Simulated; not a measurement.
Polymorphs of Ru, each relaxed with PBEsol (plane waves, PAW):

A: dhcp (α-La type) (P6_3/mmc)
a = 2.6788 Å, b = 2.6788 Å, c = 8.6075 Å, α = 90.00°, β = 90.00°, γ = 120.00°

```csv
atom,site,symmetry,x,y,z
Ru,2a,-3m.,0.0000,0.0000,0.0000
Ru,2d,-6m2,0.6667,0.3333,0.2500
```

B: body-centred tetragonal (I4/mmm)
a = 3.197 Å, b = 3.197 Å, c = 2.706 Å, α = 90.00°, β = 90.00°, γ = 90.00°

```tsv
atom	site	symmetry	x	y	z
Ru	2a	4/mmm	0.0000	0.0000	0.0000
```

Question: Put the candidates in order of energy per atom at 0 K, lowest first, for PBEsol.

Answer: A (+0 meV/atom), B (+477 meV/atom)

Spin orders computed, not proven ground states: B ferromagnetic. Typed or built starts, not in the databases checked: B. Not the usual ambient phase: A; B. All cells were relaxed under the symmetry of their starts (and spin orders); stability against distortions was not tested throughout. Rows with no word on spin ran without spin polarisation. Spin–orbit coupling is left out wherever it is not named.

Energies hold the estimated change up to a 700 eV cutoff; steps of a few meV lie near the error of the meshes.

Potentials: the earlier of the program's two PAW sets. The files were generated under PBE; for other functionals the program regenerates the frozen cores, and for LDA and PBEsol the local potential too.
